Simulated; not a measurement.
A starting guess for Te:

```yaml
crystal:
  lattice:
    - [0.00000, 3.41863, 3.41863]
    - [3.41863, 0.00000, 3.41863]
    - [3.41863, 3.41863, 0.00000]
  atoms:
    - { symbol: Te, position: [0.00000, 0.00000, 0.00000] }
    - { symbol: Te, position: [0.25000, 0.25000, 0.25000] }
```

Task: What pressure does plane-wave PAW PBEsol find here?

Result: 3.3 GPa.

Task: Cell and atoms are relaxed under the start's symmetry. What changes?

Result: The volume grows by 10.2 % and the energy changes by -40 meV/atom; space group Fd-3m. Structure at the end of this first relaxation, on a coarse k-mesh:
```yaml
crystal:
  lattice:
    - [0.00000, 3.53060, 3.53060]
    - [3.53060, 0.00000, 3.53060]
    - [3.53060, 3.53060, 0.00000]
  atoms:
    - { symbol: Te, position: [0.00000, 0.00000, 0.00000] }
    - { symbol: Te, position: [0.25000, 0.25000, 0.25000] }
```

The start of the workflow was typed in or built on a structure type; neither database checked (COD, Materials Project) lists it. It is not the phase usual at ambient conditions (space group No. 152). The PBEsol relaxation kept the symmetry of its start; whether a distortion lowers the energy is not shown. Spin–orbit coupling is left out wherever it is not named.

Potentials: the later of the program's two PAW sets.
